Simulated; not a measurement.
Space group Pm-3m (No. 221); a = b = c = 2.750 Å, α = β = γ = 90.00°

```tsv
atom	site	symmetry	x	y	z
Ag	1a	m-3m	0.0000	0.0000	0.0000
```

Problem. What layers does a cut along (111) meet, and what is the surface unit cell?

Solution. Surface mesh 3.889 Å × 3.889 Å, angle 120.0°, area 13.10 Å². The stacking repeats (up to a lateral shift) every 1.588 Å. Layers (atoms within 0.1 Å grouped), per mesh:

```csv
layer,height (Å),atoms,gap to next (Å)
1,0.00,Ag,1.59
```

Cell and atoms are relaxed ones (PBE, not spin-polarised, no dispersion term). The cell is a decorated prototype, which may or may not be a known phase. (spglib and pymatgen; tolerance 0.01 Å.)
